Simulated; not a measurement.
A run. Input:

Input:
```yaml
crystal:
  lattice:
    - [3.6954278566, 0.0, 0.0]
    - [-1.8477139283, 3.2003344017, 0.0]
    - [0.0, 0.0, 7.1040673629]
  atoms:
    - { symbol: Hf, position: [0.0, 0.0, 0.0] }
    - { symbol: Hf, position: [0.0, 0.0, 0.5] }
    - { symbol: Be, position: [0.3333333333, 0.6666666667, 0.25] }
    - { symbol: Be, position: [0.6666666667, 0.3333333333, 0.75] }
    - { symbol: Si, position: [0.3333333333, 0.6666666667, 0.75] }
    - { symbol: Si, position: [0.6666666667, 0.3333333333, 0.25] }
kpoints:
  mp_grid: { grid: [13, 13, 6] }
  band_path:
    path:
      - [[0.0, 0.0, 0.0], [0.5, 0.0, 0.0], [0.3333333333, 0.3333333333, 0.0], [0.0, 0.0, 0.0], [0.0, 0.0, 0.5], [0.5, 0.0, 0.5], [0.3333333333, 0.3333333333, 0.5], [0.0, 0.0, 0.5]]  # Γ-M-K-Γ-A-L-H-A
      - [[0.5, 0.0, 0.5], [0.5, 0.0, 0.0]]  # L-M
      - [[0.3333333333, 0.3333333333, 0.5], [0.3333333333, 0.3333333333, 0.0]]  # H-K
    npoints: 12
hamiltonian:
  xc: r2scan
  pseudopotentials: { kind: paw }
scf:
  n_extra_bands: 12
  convergence: { dr2_threshold: 0.0000000001 }
  occupations: { method: gaussian, width: 0.05 }
checkpoint: { write: metal.run }
output:
  forces: true
  stress: true
  eigenvalues: true
  cutoff_correction: 700 eV
  dos:
    e_range: [-15.0, 12.0]
    de: 0.05
    nscf_kmesh: { grid: [19, 19, 9] }
    projected: { site_lists: { cell: [Be, Hf, Si] } }
```

Output (shortened):

```
Pseudopotential: Hf, paw, valence charge 26
Pseudopotential: Be, paw, valence charge 2
Pseudopotential: Si, paw, valence charge 4
Functional definition: r2SCAN
Crystal: 6 atoms, lattice volume = 84.017 Å³
Basis set: ecut = 500 eV, 2149 PW (Γ), exchange–correlation on 108×108×216 points (64 copies of the dense FFT grid, shifted against one another)
Bands: 44, of which v1, the nominal top of the filled ones, is band 32 counted from 1 (31 counted from 0)
Symmetry: 24 space group operations
Space group: P63/mmc (ITA 194), of the structure as read, at distance tolerance 4.4e-5 Å
k-points: 84 of 1014
SCF iter   1: F=—  HF=-32934.978397 eV  |F-HF|=—  |Δ(HF+E_count)|=         —  Δρ=6.80e-3  dr2=3.63e-2  dr2_τ=1.39e-1  ethr=1.77e-3  ⟨swp⟩=5.8  Hψ=14301  notcnv=0  defer=49
preconditioner: auto → Kerker (q_TF=auto, 2.607 Å⁻¹)
SCF iter   2: F=—  HF=-32935.035445 eV  |F-HF|=—  |Δ(HF+E_count)|=   5.70e-2  Δρ=3.87e-3  dr2=1.40e-2  dr2_τ=1.81e-3  ethr=5.68e-5  ⟨swp⟩=2.0  Hψ=7634  notcnv=0  defer=434
SCF iter   3: F=—  HF=-32935.033224 eV  |F-HF|=—  |Δ(HF+E_count)|=   2.22e-3  Δρ=2.97e-3  dr2=7.87e-3  dr2_τ=1.82e-4  ethr=2.19e-5  ⟨swp⟩=2.0  Hψ=4438  notcnv=0  defer=434
SCF iter   4: F=—  HF=-32935.032617 eV  |F-HF|=—  |Δ(HF+E_count)|=   6.07e-4  Δρ=3.69e-4  dr2=1.61e-4  dr2_τ=5.15e-5  ethr=1.23e-5  ⟨swp⟩=2.0  Hψ=4101  notcnv=0  defer=434
SCF iter   5: F=—  HF=-32935.032634 eV  |F-HF|=—  |Δ(HF+E_count)|=   1.61e-5  Δρ=2.11e-4  dr2=5.03e-5  dr2_τ=1.20e-6  ethr=2.51e-7  ⟨swp⟩=2.0  Hψ=5785  notcnv=0  defer=434
SCF iter   6: F=—  HF=-32935.032638 eV  |F-HF|=—  |Δ(HF+E_count)|=   4.69e-6  Δρ=6.77e-5  dr2=4.85e-6  dr2_τ=2.21e-7  ethr=7.86e-8  ⟨swp⟩=2.0  Hψ=5950  notcnv=0  defer=434
SCF iter   7: F=—  HF=-32935.032642 eV  |F-HF|=—  |Δ(HF+E_count)|=   3.35e-6  Δρ=1.76e-5  dr2=3.24e-7  dr2_τ=1.41e-8  ethr=7.58e-9  ⟨swp⟩=2.1  Hψ=5191  notcnv=0  defer=434
SCF iter   8: F=—  HF=-32935.032642 eV  |F-HF|=—  |Δ(HF+E_count)|=   3.59e-8  Δρ=2.95e-6  dr2=6.43e-9  dr2_τ=7.87e-10  ethr=5.06e-10  ⟨swp⟩=2.0  Hψ=5951  notcnv=0  defer=434
SCF iter  10: F=-32935.032642 eV  HF=-32935.032642 eV  |F-HF|=2.91e-11  |Δ(HF+E_count)|=  5.82e-11  Δρ=1.64e-7  dr2=2.70e-11  dr2_τ=7.70e-13  ethr=1.00e-12  ⟨swp⟩=8.9  Hψ=16174  notcnv=0
SCF 1 converged in 10 iterations: F = -32935.032642 eV  dr2 = 2.70e-11
NSCF: frozen V_eff on 111 k-points
NSCF: frozen V_eff on 200 k-points
SCF converged after 10 iterations
Free energy (F): -32935.032642 eV
Harris-Foulkes:  -32935.032642 eV  (|F-HF|=2.91e-11)
Internal energy: -32935.031353 eV  (E = F + TS)
E sigma→0 (E₀):  -32935.031997 eV
Entropy (-TS):   -0.001289 eV (-0.215 meV/atom)
Estimated correction to a cutoff of 700 eV: -0.002943 eV
Fermi energy:    15.710444 eV
--- Per-component energies (eV) ---
  E_band       = -71.015691
  E_kinetic    = 974.856661
  E_local      = -12284.392527  (includes V_loc(G=0)·N_el)
  E_nonlocal   = -2438.902015
  E_hartree    = 5768.798017
  E_xc         = -710.560338
  E_vxc        = -735.174346  (∫ρ·V_xc dr)
  E_paw        = -15063.133049  (= ΣΔE_a)
  E_vpaw       = 2840.329144  (= ΣTr[D̂ρ^β])
  E_aug_tail   = 0.000006  (compensation charges beyond the density's cutoff)
  E_vtau       = 34.671425  (kinetic-family band-sum trace: ∫τ·v_τ [+ j·A + Jᵃ·Aᵃ] dr)
  E_ewald      = -9182.164232
  E_core_change = 0.466124  (= ΣΔE_core)
  E_smearing   = -0.001289  (= −TS)
  E_closure    =  0.000000  (closes the sum)
  Σ components = -32935.032642   (vs F -32935.032642, Δ=0.00e0)
  [band-id]    e_kinetic+e_local+e_nonlocal+2·e_hartree+e_vxc+e_vpaw+e_augmentation_tail+e_vtau = -71.015617   (vs E_band -71.015691, Δ=7.43e-5)
--- Forces (eV/Å), atoms counted from 1 ---
  atom   1  Hf     0.00000000     0.00000000     0.00000000
  atom   2  Hf     0.00000000     0.00000000     0.00000000
  atom   3  Be     0.00000000     0.00000000     0.00000000
  atom   4  Be     0.00000000     0.00000000     0.00000000
  atom   5  Si     0.00000000     0.00000000     0.00000000
  atom   6  Si     0.00000000     0.00000000     0.00000000
  max |Σ_I F_I| component: 3.70e-17 eV/Å
--- Stress (GPa, compression-positive) ---
       -0.000132       0.000000       0.000000
        0.000000      -0.000132       0.000000
        0.000000       0.000000      -0.000361
  P = ⅓ Tr σ = -0.0002 GPa (-0.002 kbar)
--- Band table (eV; the first three rows and the last of 84) ---
  k-point 0: bands = ["-48.1155", "-48.1104", "-16.3088", "-16.1273", "-16.0778", "-16.0778", "-16.0603", "-16.0603", "3.3977", "3.4138", "3.4155", "3.4155", "3.4212", "3.4242", "3.4242", "3.4271", "3.4271", "3.4301", "3.4407", "3.4407", "3.4477", "3.4479", …
  k-point 1: bands = ["-48.1151", "-48.1108", "-16.2968", "-16.1397", "-16.0767", "-16.0767", "-16.0615", "-16.0615", "3.3987", "3.4111", "3.4163", "3.4163", "3.4215", "3.4253", "3.4253", "3.4263", "3.4263", "3.4290", "3.4395", "3.4395", "3.4477", "3.4478", …
  k-point 2: bands = ["-48.1142", "-48.1117", "-16.2641", "-16.1733", "-16.0735", "-16.0735", "-16.0647", "-16.0647", "3.4015", "3.4083", "3.4185", "3.4185", "3.4225", "3.4243", "3.4243", "3.4268", "3.4281", "3.4281", "3.4364", "3.4364", "3.4477", "3.4478", …
  k-point 83: bands = ["-48.1069", "-48.1069", "-16.1900", "-16.1900", "-16.1864", "-16.1864", "-16.1663", "-16.1663", "3.4128", "3.4128", "3.4236", "3.4236", "3.4253", "3.4253", "3.4273", "3.4273", "3.4288", "3.4288", "3.4313", "3.4313", "3.4410", "3.4410", …
```

Cost: about 100 core-seconds (a rough figure) on shared cores.

Space group P6_3/mmc. The first step of the workflow began from a Materials Project structure, measured or hypothetical; the Crystallography Open Database copy checked does not list it. With Be and Si taken as one species the cell has the higher symmetry P6/mmm, so it may be an ordered model of a mixed-site phase. Its standing as an ambient phase is unchecked. The r²SCAN relaxation kept the symmetry of its start; whether a distortion lowers the energy is not shown. The run is not spin-polarised. Spin–orbit coupling is left out wherever it is not named.

Potentials: the later of the program's two PAW sets.

The program is a plane-wave DFT code.
